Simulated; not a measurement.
HfO2 (rutile, P4_2/mnm) at seven volumes, the unnamed program at the PBEsol level (PAW), shape and atoms relaxed at each. One row is withheld.

| V (Å³/atom) | P (GPa) | gap on the k-mesh (eV) |
|---|---|---|
| 11.363 | 25.26 | 4.23 |
| 11.737 | 15.46 | 4.10 |
| 12.112 | 7.12 | 3.99 |
| 12.487 | 0.00 | 3.89 |
| 12.861 | -6.05 | 3.81 |
| 13.236 | -11.12 | 3.74 |
| 13.610 | ? | ? |

Q: Fit the shown pressures and predict the withheld one.

A: P = (3/2)B₀(x^(7/2) − x^(5/2))[1 + (3/4)(B′ − 4)(x − 1)] with x = (V₀/V)^(2/3). Least squares on the six rows gives V₀ = 12.487 Å³/atom, B₀ = 218 GPa, B′ = 4.40. At V = 13.610, x = 0.9442 and P = -15.54 GPa. The run itself gave -15.34 GPa.

Q: Do the same for the gap.

A: A parabola in y = ln(V/V₀) gives E_g = 3.89 + (-3.0)y + (6)y² eV; at y = 0.0861 that is 3.68 eV. The run gave 3.69 eV.

The workflow started from a Materials Project entry (that database holds measured and hypothetical structures alike); the Crystallography Open Database copy checked does not list it. It is not the phase usual at ambient conditions (monoclinic, space group No. 14). Symmetry was held in the PBEsol relaxation; its stability against distortions is not shown here. The run is not spin-polarised. Scalar-relativistic: spin–orbit coupling is off unless named, which matters more the heavier the elements.

Potentials: the earlier of the program's two PAW sets. The files were generated under PBE; for other functionals the program regenerates the frozen cores, and for LDA and PBEsol the local potential too.
